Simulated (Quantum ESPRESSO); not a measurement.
KNaMg₂F₆, space group I4/mmm (No. 139):

```
CELL_PARAMETERS angstrom
      0.00000     3.96747     4.08770
      3.96747     0.00000     4.08770
      3.96747     3.96747     0.00000
ATOMIC_POSITIONS crystal
  K  0.00000 0.00000 0.00000
  Na 0.50000 0.50000 0.50000
  Mg 0.25000 0.25000 0.25000
  Mg 0.75000 0.75000 0.75000
  F  0.50000 0.50000 0.00000
  F  0.00000 0.00000 0.50000
  F  0.00000 0.50000 0.50000
  F  0.50000 0.00000 0.00000
  F  0.50000 0.00000 0.50000
  F  0.00000 0.50000 0.00000
```
The cell was made here from a computed Materials Project entry: strained by +2 % along the cube axis and by -1 % across it, atoms relaxed (PBE without dispersion, pw.x of a modified build of Quantum ESPRESSO, symmetry kept). The parent is KNaMg2F6 in Fm-3m; whether this form has been observed was not checked. Stability against distortions was not tested.

```csv
site,Wyckoff letter,site symmetry
K,a,4/mmm
Na,b,4/mmm
Mg,d,-4m2
F1,c,mmm
F2,f,2/m
```

Cores are frozen. Against all-electron runs on small test molecules, this scheme's |Vzz| missed by −6 to +4 % (−29 % in KF) on F. Mg had no test against all-electron runs.

Task: Where does symmetry force the field gradient to vanish or to be axial, and what does a PBE PAW density (pw.x of Quantum ESPRESSO, JTH datasets) with the all-electron reconstruction of Petrilli and co-workers give?

Result: 
| site | by symmetry | Vzz (a.u.) | η_Q |
|---|---|---|---|
| K | axial, η = 0 (an axis of order 3 or more) | under 0.02 | – |
| Na | axial, η = 0 (an axis of order 3 or more) | under 0.02 | – |
| Mg | axial, η = 0 (an axis of order 3 or more) | 0.076 | 0.00 |
| F1 | η is free | 0.439 | 0.38 |
| F2 | η is free | 0.429 | 0.34 |
